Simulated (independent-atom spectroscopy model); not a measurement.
Angle-resolved photoemission from 0.36 nm Ga₂O₃ on MgO

Model calculation of the angle-resolved photoelectron peak ratio of a uniform film on a substrate, with effective attenuation lengths from TPP-2M inelastic mean free paths (nominal band gaps) corrected for elastic scattering by the single-scattering albedo, Dirac-Hartree-Slater cross sections, magic-angle geometry in the dipole approximation. Angles are from the surface normal. Film Ga₂O₃ (5.77 g/cm³) on MgO (3.58 g/cm³), photon energy 1486.7 eV, peaks Ga 2p3/2 (film) and Mg 1s (substrate).

Attenuation lengths: 0.718 nm for the film peak in the film, 0.458 nm for the substrate peak in the film and 0.545 nm in the substrate.

The ratio is R = R∞·[1 − exp(−d/(L_f cos θ))]/exp(−d/(L_s cos θ)), with L_f and L_s the first two lengths and R∞ = 1.699 the ratio of the bulk signals, which holds the third.

| emission angle (°) | film/substrate ratio |
| --- | --- |
| 0 | 1.47 |
| 10 | 1.51 |
| 20 | 1.62 |
| 30 | 1.85 |
| 40 | 2.28 |
| 45 | 2.62 |
| 50 | 3.12 |
| 55 | 3.90 |
